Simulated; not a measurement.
TaW$_{3}$:
```xyz
4
Lattice="4.0422 0.0000 0.0000 0.0000 4.0422 0.0000 0.0000 0.0000 4.0422" Properties=species:S:1:pos:R:3 pbc="T T T"
W      0.0000     2.0211     2.0211
W      2.0211     2.0211     0.0000
W      2.0211     0.0000     2.0211
Ta     0.0000     0.0000     0.0000
```

Relaxed with PBEsol. Special points in fractions of this cell's reciprocal vectors: Γ (0.000, 0.000, 0.000); X (0.000, 0.500, 0.000); M (0.500, 0.500, 0.000); R (0.500, 0.500, 0.500).

Q: List the band energies nearest the Fermi level at these points for the unnamed program at the PBEsol level (PAW).

A: In eV from the Fermi level; about four levels below and three above (degenerate sets whole), none deeper than 8.9 eV; points with the same levels are listed once.

```tsv
k	below	above
Γ	-4.41 -4.41 -4.41 -0.38 -0.38 -0.38	2.77 2.77 3.18 3.18 3.18
X	-1.96 -1.96 -1.78 -1.78 -0.16	0.14 1.17 1.54 1.54
M	-1.83 -1.83 -1.71 -1.41	0.78 0.81 0.81
R	-0.60 -0.60 -0.60 -0.30 -0.30	0.58 0.82 0.82 0.82
```

Space group Pm-3m (Cu3Au type). The cell is a constructed one: a structure type filled with these elements; neither database checked (COD, Materials Project) lists it. Whether it is the stable phase at ambient conditions was not checked. The PBEsol relaxation kept the symmetry of its start. At this level the phase is mechanically unstable. The run is not spin-polarised. Spin–orbit coupling is left out wherever it is not named.

Potentials: the earlier of the program's two PAW sets. The files were generated under PBE; for other functionals the program regenerates the frozen cores, and for LDA and PBEsol the local potential too.
